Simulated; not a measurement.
Relaxed hypothetical CrGe (rock salt):

```xyz
2
Lattice="0.0000 2.4667 2.4667 2.4667 0.0000 2.4667 2.4667 2.4667 0.0000" Properties=species:S:1:pos:R:3 pbc="T T T"
Ge     0.0000     0.0000     0.0000
Cr     2.4667     2.4667     2.4667
```

Two-dimensional scan of atom 2 (Cr, nearest neighbour Ge at 2.467 Å; its periodic images, 3.5 Å or more away, move with it): u runs along (0.707, 0.707, 0.000), v along (0.000, 0.000, 1.000) (Cartesian). Cell and other atoms are fixed.

Method: PBEsol (plane waves to 420 eV, PAW, scalar-relativistic). k mesh 13×13×13 (Γ-centred), Fermi-Dirac smearing 0.05 eV. The energy includes the smearing's −TS. With partly filled bands, energies and forces of such displacements shift with the k mesh and the smearing. Fu and Fv are the components of the force on the atom. CrGe was placed on the rocksalt prototype; in this space group it isn't among the measured cells at hand, so it is a hypothetical phase, unless it forms under other conditions. CrGe was relaxed with its symmetry unable to fall. Relaxed CrGe ends ferromagnetic. Other magnetic orders were not checked, so this need not be the ground state. ΔE is measured from the undisplaced structure. Axes are in Å.

ΔE (eV/cell), with u across and v down:

```csv
v \ u,-0.370,-0.247,-0.123,0.000,0.123,0.247,0.370
-0.370,1.090,0.869,0.744,0.704,0.744,0.869,1.090
-0.247,0.777,0.496,0.333,0.280,0.333,0.496,0.777
-0.123,0.628,0.312,0.127,0.065,0.127,0.312,0.628
0.000,0.585,0.257,0.064,0.000,0.064,0.257,0.585
0.123,0.628,0.312,0.127,0.065,0.127,0.312,0.628
0.247,0.777,0.496,0.333,0.280,0.333,0.496,0.777
0.370,1.090,0.869,0.744,0.704,0.744,0.869,1.090
```

Fu (eV/Å), with u across and v down:

| v \ u | -0.370 | -0.247 | -0.123 | 0.000 | 0.123 | 0.247 | 0.370 |
|---|---|---|---|---|---|---|---|
| -0.370 | 2.22 | 1.38 | 0.66 | 0.00 | -0.66 | -1.38 | -2.22 |
| -0.247 | 2.78 | 1.78 | 0.87 | 0.00 | -0.87 | -1.78 | -2.78 |
| -0.123 | 3.11 | 2.01 | 1.00 | 0.00 | -1.00 | -2.01 | -3.11 |
| 0.000 | 3.23 | 2.10 | 1.04 | 0.00 | -1.04 | -2.10 | -3.23 |
| 0.123 | 3.11 | 2.01 | 1.00 | 0.00 | -1.00 | -2.01 | -3.11 |
| 0.247 | 2.78 | 1.78 | 0.87 | 0.00 | -0.87 | -1.78 | -2.78 |
| 0.370 | 2.22 | 1.38 | 0.66 | 0.00 | -0.66 | -1.38 | -2.22 |

Derived quantities:

Principal force constants in the plane (five-point differences of the forces): 8.4 eV/Å², isotropic. Centre of the map: a minimum. Lowest place on the grid: u = 0.000 Å, v = 0.000 Å (0 meV/cell). Highest place on the grid, met at several equal points: u = -0.370 Å, v = -0.370 Å; u = 0.370 Å, v = -0.370 Å; u = -0.370 Å, v = 0.370 Å; u = 0.370 Å, v = 0.370 Å (1090 meV/cell).

(For displaced atoms, the force is minus the slope of the energy, and its curvature is a force constant, which sets phonon frequencies.)
